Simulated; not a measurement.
A starting guess for Re:

```xyz
2
Lattice="2.7600 0.0000 0.0000 -1.3800 2.3902 0.0000 0.0000 0.0000 4.4574" Properties=species:S:1:pos:R:3 pbc="T T T"
Re     0.0000     1.5935     3.3430
Re     1.3800     0.7967     1.1143
```

Question: What pressure does plane-wave PAW LDA find here?

Answer: -9.7 GPa.

Question: Cell and atoms are relaxed under the start's symmetry. What changes?

Answer: The volume shrinks by 2.5 % and the energy changes by -11 meV/atom; space group P6_3/mmc. Structure at the end of this first relaxation, on a 14×14×8 k-mesh:
```xyz
2
Lattice="2.7365 0.0000 0.0000 -1.3682 2.3698 0.0000 0.0000 0.0000 4.4219" Properties=species:S:1:pos:R:3 pbc="T T T"
Re     0.0000     1.5799     3.3164
Re     1.3682     0.7899     1.1055
```

Symmetry was held in the LDA relaxation. The run is not spin-polarised. Spin–orbit coupling is left out wherever it is not named.

Potentials: the later of the program's two PAW sets.
